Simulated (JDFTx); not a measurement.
An input for a modified build of JDFTx (Ca(211), linear PCM (GLSSA13), water, 1 M NaCl; bohr, hartree) and the course of its log:

```
lattice \
  7.2079426540 0.0000000000 0.0000000000 \
  0.0000000000 11.7705210498 0.0000000000 \
  0.0000000000 0.0000000000 40.4401390670
coords-type Lattice
ion Ca 0.3476208468 0.5000000000 -0.1207232912 0
ion Ca 0.7500000003 0.0000000000 -0.0420109430 0
ion Ca 0.0833333333 0.5000000000 0.0420109430 0
ion Ca 0.4857124867 0.0000000000 0.1207232912 0
ion-species pseudo/ca_pbe_v1.upf
elec-cutoff 20 100
elec-ex-corr gga-PBE
coulomb-interaction Slab 001
coulomb-truncation-embed 0 0 0
kpoint-folding 6 4 1
elec-smearing Fermi 0.01
elec-n-bands 30
electronic-scf nIterations 100 energyDiffThreshold 1e-08
fluid LinearPCM
pcm-variant GLSSA13
fluid-solvent H2O
fluid-cation Na+ 1
fluid-anion Cl- 1
fluid-minimize nIterations 400 knormThreshold 1e-12
wavefunction read vac.wfns
elec-initial-eigenvals vac.eigenvals
dump-name f0.$VAR
dump End State Ecomponents EigStats BandEigs Forces ElecDensity IonicPositions Fillings Kpoints Dtot FluidDebug BoundCharge FluidDensity
```

```
[one cycle in 5 is shown, and the last three; fluid-solver lines are left out]
	FillingsUpdate:  mu: -0.094165494  nElectrons: 40.000000
SCF: Cycle:  0   F: -147.666819334463554   dF: -9.433e-03   |Residual|: 1.874e-02   |deigs|: 1.275e-03
	FillingsUpdate:  mu: -0.028695600  nElectrons: 40.000000
SCF: Cycle:  5   F: -147.643744044030086   dF: +4.035e-02   |Residual|: 2.664e-02   |deigs|: 3.852e-02
	FillingsUpdate:  mu: -0.032489767  nElectrons: 40.000000
SCF: Cycle: 10   F: -147.664812981510124   dF: +1.585e-03   |Residual|: 2.163e-02   |deigs|: 4.419e-04
	FillingsUpdate:  mu: -0.036983992  nElectrons: 40.000000
SCF: Cycle: 15   F: -147.689771120446380   dF: -7.614e-03   |Residual|: 6.132e-03   |deigs|: 1.339e-02
	FillingsUpdate:  mu: -0.034376659  nElectrons: 40.000000
SCF: Cycle: 20   F: -147.692005516317920   dF: +7.619e-04   |Residual|: 6.864e-03   |deigs|: 2.839e-03
	FillingsUpdate:  mu: -0.044205564  nElectrons: 40.000000
SCF: Cycle: 25   F: -147.695583995432486   dF: -3.775e-04   |Residual|: 8.607e-03   |deigs|: 3.729e-03
	FillingsUpdate:  mu: -0.031684258  nElectrons: 40.000000
SCF: Cycle: 30   F: -147.687996605520766   dF: -1.432e-03   |Residual|: 1.018e-02   |deigs|: 9.110e-04
	FillingsUpdate:  mu: -0.033683720  nElectrons: 40.000000
SCF: Cycle: 35   F: -147.688800296257682   dF: +2.465e-03   |Residual|: 1.033e-02   |deigs|: 3.202e-03
	FillingsUpdate:  mu: -0.040342109  nElectrons: 40.000000
SCF: Cycle: 40   F: -147.691358355648845   dF: -6.433e-03   |Residual|: 7.056e-03   |deigs|: 1.205e-02
	FillingsUpdate:  mu: -0.051324994  nElectrons: 40.000000
SCF: Cycle: 45   F: -147.696571657322636   dF: -1.819e-03   |Residual|: 1.274e-02   |deigs|: 4.206e-03
	FillingsUpdate:  mu: -0.028836513  nElectrons: 40.000000
SCF: Cycle: 50   F: -147.687634522996149   dF: +5.857e-03   |Residual|: 1.030e-02   |deigs|: 1.191e-02
	FillingsUpdate:  mu: -0.012154016  nElectrons: 40.000000
SCF: Cycle: 55   F: -147.645416529389820   dF: +9.303e-03   |Residual|: 2.692e-02   |deigs|: 1.638e-03
	FillingsUpdate:  mu: -0.031412237  nElectrons: 40.000000
SCF: Cycle: 60   F: -147.664887054832974   dF: +2.031e-02   |Residual|: 2.300e-02   |deigs|: 5.243e-03
	FillingsUpdate:  mu: -0.030892667  nElectrons: 40.000000
SCF: Cycle: 65   F: -147.689037772655212   dF: -4.797e-03   |Residual|: 9.711e-03   |deigs|: 1.026e-02
	FillingsUpdate:  mu: -0.038120186  nElectrons: 40.000000
SCF: Cycle: 70   F: -147.677036385708050   dF: +9.587e-03   |Residual|: 2.055e-02   |deigs|: 3.163e-03
	FillingsUpdate:  mu: -0.042089852  nElectrons: 40.000000
SCF: Cycle: 75   F: -147.593919979566920   dF: +6.059e-02   |Residual|: 3.846e-02   |deigs|: 5.483e-03
	FillingsUpdate:  mu: -0.024949924  nElectrons: 40.000000
SCF: Cycle: 80   F: -147.683002463564065   dF: +3.729e-03   |Residual|: 1.390e-02   |deigs|: 2.876e-03
	FillingsUpdate:  mu: -0.000675718  nElectrons: 40.000000
SCF: Cycle: 85   F: -147.580855003774133   dF: -1.048e-01   |Residual|: 4.057e-02   |deigs|: 1.292e-02
	FillingsUpdate:  mu: -0.031235221  nElectrons: 40.000000
SCF: Cycle: 90   F: -147.672696699425501   dF: -5.288e-02   |Residual|: 2.083e-02   |deigs|: 3.416e-03
	FillingsUpdate:  mu: -0.025679101  nElectrons: 40.000000
SCF: Cycle: 95   F: -147.676336823350510   dF: +2.030e-03   |Residual|: 1.872e-02   |deigs|: 2.866e-04
	FillingsUpdate:  mu: -0.025088814  nElectrons: 40.000000
SCF: Cycle: 97   F: -147.678065120339710   dF: +5.014e-04   |Residual|: 1.643e-02   |deigs|: 2.143e-04
	FillingsUpdate:  mu: -0.028209815  nElectrons: 40.000000
SCF: Cycle: 98   F: -147.683863313960074   dF: -5.798e-03   |Residual|: 1.433e-02   |deigs|: 3.019e-03
	FillingsUpdate:  mu: -0.027913862  nElectrons: 40.000000
SCF: Cycle: 99   F: -147.682942304590995   dF: +9.210e-04   |Residual|: 1.582e-02   |deigs|: 9.650e-04
SCF: None of the convergence criteria satisfied after 100 iterations.
IonicMinimize: Iter:   0  F: -147.682942304590995  |grad|_K:  0.000e+00
IonicMinimize: Converged (|grad|_K<1.000000e-04).
```

This run gave no converged result. The electronic loop ended without meeting its threshold, so the last energy, levels and forces aren't results.
